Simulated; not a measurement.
**Fields on a plane of LiHg (CsCl type)**

```
LiHg
1.0
    3.34235     0.00000     0.00000
    0.00000     3.34235     0.00000
    0.00000     0.00000     3.34235
Li Hg
1 1
Direct
  0.50000   0.50000   0.50000
  0.00000   0.00000   0.00000
```

The slice is a {100} plane (indices of the conventional cell) through the point (0.000, 0.000, 0.000) (fractional), spanned by u = [100] and v = [010] in vectors of this cell: u (3.34 Å) and v (3.34 Å, at 90° to u). It covers one period; positions are fractions (u, v).

Atoms on it: Hg at (0.00, 0.00).

Method: PBE (plane waves to 420 eV, PAW, scalar-relativistic). k mesh 14×14×14. Near the nuclei the fields are pseudised (PAW); where an atom keeps semicore shells as valence, they peak there. LiHg was relaxed with its symmetry unable to fall. Spin-orbit coupling is left out, though Hg is heavy.

```
|99998877654322111112234567788999|
|99998876544322111112234456788999|
|99988876543322111112233456788899|
|98888766543221111111223456678888|
|88887765433221111111223345677888|
|77776654433221111111223344566777|
|77666544332211111111122334456667|
|66555443322111100011112233445556|
|55444333221111000001111223334445|
|44433332211110000000111122333344|
|33332222111100000000011112222333|
|22222221111000000000001111222222|
|22221111110000000000000111111222|
|11111111100000000000000011111111|
|11111111000000000000000001111111|
|11111111000000000000000001111111|
|11111111000000000000000001111111|
|11111111100000000000000011111111|
|22221111110000000000000111111222|
|22222221111000000000001111222222|
|33332222111100000000011112222333|
|44433332211110000000111122333344|
|55444333221111000001111223334445|
|66555443322111100011112233445556|
|77666544332211111111122334456667|
|77776654433221111111223344566777|
|88887765433221111111223345677888|
|98888766543221111111223456678888|
|99988876543322111112233456788899|
|99998876544322111112234456788999|
|99998877654322111112234567788999|
|99999877654322111112234567789999|
```
Scale: ten equal steps from -1.23 (start of '0') to 1.24 (end of '9'), in the order '0123456789'. Values: log₁₀ of the valence density in e/Å³. The map has 32 points along u (one character each, u = 0 at the left) and 32 along v (v = 0 in the bottom row). The scale is logarithmic, as a density can span decades between atoms and voids.

| v \ u | 0.00 | 0.12 | 0.25 | 0.38 | 0.50 | 0.62 | 0.75 | 0.88 |
|---|---|---|---|---|---|---|---|---|
| 0.88 | x | 0.50 | 0.39 | 0.28 | 0.20 | 0.28 | 0.39 | 0.50 |
| 0.75 | 0.43 | 0.39 | 0.31 | 0.28 | 0.22 | 0.28 | 0.31 | 0.39 |
| 0.62 | 0.27 | 0.28 | 0.28 | 0.24 | 0.21 | 0.24 | 0.28 | 0.28 |
| 0.50 | 0.20 | 0.20 | 0.22 | 0.21 | 0.18 | 0.21 | 0.22 | 0.20 |
| 0.38 | 0.27 | 0.28 | 0.28 | 0.24 | 0.21 | 0.24 | 0.28 | 0.28 |
| 0.25 | 0.43 | 0.39 | 0.31 | 0.28 | 0.22 | 0.28 | 0.31 | 0.39 |
| 0.12 | x | 0.50 | 0.39 | 0.28 | 0.20 | 0.28 | 0.39 | 0.50 |
| 0.00 | x | x | 0.43 | 0.27 | 0.20 | 0.27 | 0.43 | x |

Values: electron localisation function (ELF). Points within 0.5 Å of a nucleus are blanked (x), as the pseudised field means little there.
